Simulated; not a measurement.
Clean, relaxed (111) surface of Ti, space group Im-3m (No. 229) (top face towards +c; atoms held fixed, by place in the list: 1, 2, 3, 4):

```yaml
crystal:
  lattice:
    - [4.51814, 0.00000, 0.00000]
    - [-2.25907, 3.91282, 0.00000]
    - [0.00000, 0.00000, 23.45582]
  atoms:
    - { symbol: Ti, position: [0.66667, 0.33333, 0.36238] }
    - { symbol: Ti, position: [0.33333, 0.66667, 0.40170] }
    - { symbol: Ti, position: [0.00000, 0.00000, 0.44102] }
    - { symbol: Ti, position: [0.66667, 0.33333, 0.48034] }
    - { symbol: Ti, position: [0.33333, 0.66667, 0.52463] }
    - { symbol: Ti, position: [0.00000, 0.00000, 0.57189] }
    - { symbol: Ti, position: [0.66667, 0.33333, 0.59064] }
    - { symbol: Ti, position: [0.33333, 0.66667, 0.63701] }
```

The calculation used DFT PBE+D3(BJ), scalar-relativistic, plane waves, PAW. Plane waves to 420 eV, a k mesh through Γ of 9×9×1 on the computed 8-atom cell and Gaussian smearing (0.10 eV); no spin polarisation. The cell repeats along c with a dipole correction in the vacuum.

GaCH$_{3}$ is put at the bridge (Ti-Ti) at (0.83, 0.67) site, one adsorbate per 17.7 Å², and relaxed. E_ads counts from the clean slab and the free adsorbate (spin-polarised where it has unpaired electrons); negative means bound. Heights count from the highest slab atom after relaxation. Bonded neighbours lie within 1.25 times the sum of covalent radii (1.35 for H) and, on that scale, within 12 % of the closest. With the adsorbate the cell is lengthened along c to keep the vacuum.

(1) How strongly does it bind, and where does its anchoring atom end?

(2) How high does its anchoring atom sit over the highest slab atom, and what is the shortest contact with the surface?

(3) The clean face has a work function of 3.22 eV. How does the adsorbate change it?

(4) Does the adsorbate stay in one piece?

Each end is the local minimum or symmetric point that its start leads to. This isn't the usual crystal structure of Ti. The slab is only 6.5 Å thick, so the energies aren't converged with thickness.

Results:

(1) -2.95 eV; at (0.67, 0.33), 1 bonded neighbour (Ti).

(2) 1.28 Å; Ga–Ti 2.47 Å.

(3) By +0.61 eV.

(4) Yes.

Wall times, where recorded: PBE+D3(BJ) cell relaxation, 1.1 s on 4 threads; PBE+D3(BJ) relaxation (5 runs, 5 to 13 atoms), 28 s to 5.3 min each on 1 to 4 threads. They ran on AMD EPYC 9R45 (Zen 5) or Intel Xeon 6975P-C (Granite Rapids), where recorded. Launch command of the longest: `dft run input.yaml --threads 4 --pin off --max-ram 10240MiB --backend cpu --events-out ev --progress --plain --runs-dir out`. This isn't a like-for-like benchmark. Some hosts were shared, so the times are rough. The program was a development build.
